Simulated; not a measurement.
AlAs:
```xyz
2
Lattice="0.0000 2.8389 2.8389 2.8389 0.0000 2.8389 2.8389 2.8389 0.0000" Properties=species:S:1:pos:R:3 pbc="T T T"
As     4.2584     4.2584     4.2584
Al     0.0000     0.0000     0.0000
```

Relaxed with r²SCAN. Special points in fractions of this cell's reciprocal vectors: Γ (0.000, 0.000, 0.000); X (0.500, 0.000, 0.500); U (0.625, 0.250, 0.625); K (0.375, 0.375, 0.750); L (0.500, 0.500, 0.500); W (0.500, 0.250, 0.750).

List the band energies nearest the valence-band maximum at these points for r²SCAN with spin–orbit coupling (plane waves, PAW).

In eV from the valence-band maximum; about four levels below and three above (degenerate sets whole), none deeper than 8.9 eV; points with the same levels are listed once.

| k | below | above |
|---|---|---|
| Γ | 0.00 0.00 0.00 0.00 | 2.54 2.54 4.59 4.59 |
| X | -2.38 -2.38 -2.26 -2.26 | 1.72 1.72 2.60 2.60 |
| U | -3.60 -3.51 -1.94 -1.93 | 2.54 2.55 5.30 |
| L | -1.03 -1.03 -0.86 -0.86 | 2.53 2.53 5.01 5.01 |
| W | -3.40 -3.27 -2.94 -2.93 | 4.62 4.62 5.99 |

Space group F-43m (zinc blende). Symmetry was held in the r²SCAN relaxation; phonons on a q-mesh show no instability.

Potentials: the later of the program's two PAW sets.
